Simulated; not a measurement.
A starting guess for InP:

```xyz
4
Lattice="3.9708 0.0000 0.0000 -1.9854 3.4388 0.0000 0.0000 0.0000 5.5344" Properties=species:S:1:pos:R:3 pbc="T T T"
In     0.0000     0.0000     0.0000
In     0.0000     0.0000     2.7672
P      0.0000     2.2926     1.3836
P      1.9854     1.1463     4.1508
```

Q: What pressure does plane-wave PAW PBE find here?

A: 17.5 GPa.

Q: Cell and atoms are relaxed under the start's symmetry. What changes?

A: The volume grows by 14.4 % and the energy changes by -324 meV/atom; space group P6_3/mmc. Structure at the end of this first relaxation, on a coarse k-mesh:
```xyz
4
Lattice="3.8744 0.0000 0.0000 -1.9372 3.3554 0.0000 0.0000 0.0000 6.6476" Properties=species:S:1:pos:R:3 pbc="T T T"
In     0.0000     0.0000     0.0000
In     0.0000     0.0000     3.3238
P      0.0000     2.2369     1.6619
P      1.9372     1.1185     4.9857
```

The start of the workflow was typed in or built on a structure type; neither database checked (COD, Materials Project) lists it. It is not the phase usual at ambient conditions (space group No. 216). The PBE relaxation kept the symmetry of its start; whether a distortion lowers the energy is not shown.

Potentials: the earlier of the program's two PAW sets.
